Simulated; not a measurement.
Input file for the program:

Input:
```yaml
crystal:
  lattice:
    - [5.009658056, 0.0, 0.0]
    - [0.0, 5.009658056, 0.0]
    - [0.0, 0.0, 5.009658056]
  atoms:
    - { symbol: La, position: [0.0, 0.0, 0.0] }
    - { symbol: Bi, position: [0.5, 0.0, 0.5] }
    - { symbol: Bi, position: [0.0, 0.5, 0.5] }
    - { symbol: Bi, position: [0.5, 0.5, 0.0] }
kpoints:
  mp_grid: { grid: [8, 8, 8] }
  band_path:
    path:
      - [[0.0, 0.0, 0.0], [0.0, 0.5, 0.0], [0.5, 0.5, 0.0], [0.0, 0.0, 0.0], [0.5, 0.5, 0.5], [0.0, 0.5, 0.0]]  # Γ-X-M-Γ-R-X
      - [[0.5, 0.5, 0.5], [0.5, 0.5, 0.0]]  # R-M
    npoints: 18
hamiltonian:
  xc: r2scan
  pseudopotentials: { kind: paw }
scf:
  n_extra_bands: 8
  convergence: { dr2_threshold: 0.0000000001 }
  occupations: { method: gaussian, width: 0.1 }
checkpoint: { write: metal.run }
output:
  forces: true
  stress: true
  eigenvalues: true
  cutoff_correction: 700 eV
  dos:
    e_range: [-15.0, 12.0]
    de: 0.05
    nscf_kmesh: { grid: [13, 13, 13] }
    projected: { site_lists: { cell: [Bi, La] } }
```

Output (shortened):

```
La: projections on atomic orbitals take those of the free atom [Kr 4d10] 4f0 5s2 5p6 5d1 6s2, of charge +0.00 (hamiltonian.pseudopotentials.projection_atoms) …
Pseudopotential: La, paw, valence charge 11
Pseudopotential: Bi, paw, valence charge 15
Functional definition: r2SCAN
Crystal: 4 atoms, lattice volume = 125.726 Å³
Basis set: ecut = 500 eV, 3191 PW (Γ), exchange–correlation on 160×160×160 points (64 copies of the dense FFT grid, shifted against one another)
Bands: 36, of which v1, the nominal top of the filled ones, is band 28 counted from 1 (27 counted from 0)
Symmetry: 48 space group operations
Space group: Pm-3m (ITA 221), of the structure as read, at distance tolerance 5.0e-5 Å
k-points: 35 of 512
SCF iter   1: F=—  HF=-43500.230615 eV  |F-HF|=—  |Δ(HF+E_count)|=         —  Δρ=7.05e-3  dr2=1.49e-1  dr2_τ=3.44e-3  ethr=1.77e-3  ⟨swp⟩=5.8  Hψ=5306  notcnv=0
preconditioner: auto → Resta (q_TF=auto, 2.384 Å⁻¹)
SCF iter   2: F=—  HF=-43500.264628 eV  |F-HF|=—  |Δ(HF+E_count)|=   3.40e-2  Δρ=1.85e-3  dr2=4.54e-3  dr2_τ=1.63e-3  ethr=2.67e-4  ⟨swp⟩=3.0  Hψ=2728  notcnv=0  defer=62
preconditioner: auto → Kerker (q_TF=auto, 2.384 Å⁻¹)
SCF iter   3: F=—  HF=-43500.267288 eV  |F-HF|=—  |Δ(HF+E_count)|=   2.66e-3  Δρ=1.16e-3  dr2=1.79e-3  dr2_τ=6.64e-5  ethr=8.10e-6  ⟨swp⟩=2.7  Hψ=2119  notcnv=0  defer=62
SCF iter   4: F=—  HF=-43500.268770 eV  |F-HF|=—  |Δ(HF+E_count)|=   1.48e-3  Δρ=2.61e-4  dr2=1.16e-4  dr2_τ=2.01e-6  ethr=3.19e-6  ⟨swp⟩=2.4  Hψ=2395  notcnv=0  defer=62
SCF iter   5: F=—  HF=-43500.268873 eV  |F-HF|=—  |Δ(HF+E_count)|=   1.04e-4  Δρ=8.50e-5  dr2=1.63e-5  dr2_τ=4.67e-7  ethr=2.08e-7  ⟨swp⟩=2.1  Hψ=1623  notcnv=0  defer=62
SCF iter   6: F=—  HF=-43500.268827 eV  |F-HF|=—  |Δ(HF+E_count)|=   4.64e-5  Δρ=4.02e-5  dr2=3.80e-6  dr2_τ=2.86e-8  ethr=2.91e-8  ⟨swp⟩=2.3  Hψ=2033  notcnv=0  defer=62
SCF iter   7: F=—  HF=-43500.268821 eV  |F-HF|=—  |Δ(HF+E_count)|=   6.22e-6  Δρ=9.10e-6  dr2=1.57e-7  dr2_τ=4.17e-9  ethr=6.78e-9  ⟨swp⟩=2.0  Hψ=1780  notcnv=0  defer=62
SCF iter   8: F=—  HF=-43500.268821 eV  |F-HF|=—  |Δ(HF+E_count)|=   1.76e-7  Δρ=2.41e-6  dr2=5.86e-9  dr2_τ=1.74e-10  ethr=2.80e-10  ⟨swp⟩=2.1  Hψ=2149  notcnv=0  defer=62
SCF iter  10: F=-43500.268821 eV  HF=-43500.268821 eV  |F-HF|=7.28e-12  |Δ(HF+E_count)|=  2.18e-10  Δρ=1.93e-7  dr2=8.81e-11  dr2_τ=5.41e-13  ethr=1.00e-12  ⟨swp⟩=10.1  Hψ=6593  notcnv=0
SCF 1 converged in 10 iterations: F = -43500.268821 eV  dr2 = 8.81e-11
NSCF: frozen V_eff on 110 k-points
NSCF: frozen V_eff on 84 k-points
SCF converged after 10 iterations
Free energy (F): -43500.268821 eV
Harris-Foulkes:  -43500.268821 eV  (|F-HF|=7.28e-12)
Internal energy: -43500.257113 eV  (E = F + TS)
E sigma→0 (E₀):  -43500.262967 eV
Entropy (-TS):   -0.011708 eV (-2.927 meV/atom)
Estimated correction to a cutoff of 700 eV: -0.003975 eV
Fermi energy:    12.176965 eV
--- Per-component energies (eV) ---
  E_band       = -295.973988
  E_kinetic    = 1096.130335
  E_local      = -4594.855120  (includes V_loc(G=0)·N_el)
  E_nonlocal   = 1777.048764
  E_hartree    = 1483.134383
  E_xc         = -554.053398
  E_vxc        = -629.163438  (∫ρ·V_xc dr)
  E_paw        = -37505.450247  (= ΣΔE_a)
  E_vpaw       = -952.120703  (= ΣTr[D̂ρ^β])
  E_aug_tail   = -0.000818  (compensation charges beyond the density's cutoff)
  E_vtau       = 40.718033  (kinetic-family band-sum trace: ∫τ·v_τ [+ j·A + Jᵃ·Aᵃ] dr)
  E_ewald      = -5204.906167
  E_core_change = 2.695154  (= ΣΔE_core)
  E_smearing   = -0.011708  (= −TS)
  E_closure    = 0.000000  (closes the sum)
  Σ components = -43500.268821   (vs F -43500.268821, Δ=0.00e0)
  [band-id]    e_kinetic+e_local+e_nonlocal+2·e_hartree+e_vxc+e_vpaw+e_augmentation_tail+e_vtau = -295.974180   (vs E_band -295.973988, Δ=-1.93e-4)
--- Forces (eV/Å), atoms counted from 1 ---
  atom   1  La     0.00000000     0.00000000     0.00000000
  atom   2  Bi     0.00000000     0.00000000     0.00000000
  atom   3  Bi     0.00000000     0.00000000     0.00000000
  atom   4  Bi     0.00000000     0.00000000     0.00000000
  max |Σ_I F_I| component: 0.0 eV/Å
--- Stress (GPa, compression-positive) ---
        0.000095       0.000000       0.000000
        0.000000       0.000095       0.000000
        0.000000       0.000000       0.000095
  P = ⅓ Tr σ = 0.0001 GPa (0.001 kbar)
--- Band table (eV; the first three rows and the last of 35) ---
  k-point 0: bands = ["-22.3148", "-11.4698", "-11.4623", "-11.4623", "-11.4623", "-11.3459", "-11.3459", "-11.3105", "-11.3105", "-11.2905", "-11.2905", "-11.2905", "-11.2377", "-11.2377", "-11.2377", "-11.1831", "-5.6279", "-5.6279", "-5.6279", "-1.1747", …
  k-point 1: bands = ["-22.3144", "-11.4658", "-11.4615", "-11.4543", "-11.4543", "-11.3499", "-11.3455", "-11.3102", "-11.3063", "-11.2915", "-11.2915", "-11.2913", "-11.2464", "-11.2464", "-11.2377", "-11.1872", "-5.6474", "-5.6235", "-5.6235", "-1.0709", …
  k-point 2: bands = ["-22.3135", "-11.4595", "-11.4551", "-11.4313", "-11.4313", "-11.3608", "-11.3446", "-11.3095", "-11.2948", "-11.2948", "-11.2945", "-11.2933", "-11.2701", "-11.2701", "-11.2377", "-11.1986", "-5.6930", "-5.6127", "-5.6127", "-0.7768", …
  k-point 34: bands = ["-22.3092", "-11.4216", "-11.4216", "-11.4216", "-11.3734", "-11.3734", "-11.3734", "-11.3428", "-11.3412", "-11.3412", "-11.3412", "-11.2699", "-11.2699", "-11.2116", "-11.2116", "-11.2116", "-5.6805", "-5.6805", "-5.6805", "1.0395", …
```

Cost: very roughly 70 core-seconds on shared cores.

The first step of the workflow began from a Materials Project structure, measured or hypothetical; the Crystallography Open Database copy checked does not list it. With La and Bi taken as one species the cell has the higher symmetry Fm-3m, so it may be an ordered model of a mixed-site phase. Whether it is the stable phase at ambient conditions was not checked. The r²SCAN relaxation kept the symmetry of its start; whether a distortion lowers the energy is not shown. Scalar-relativistic: spin–orbit coupling is off unless named, which matters more the heavier the elements.

Potentials: the later of the program's two PAW sets.

The program is a plane-wave DFT code.
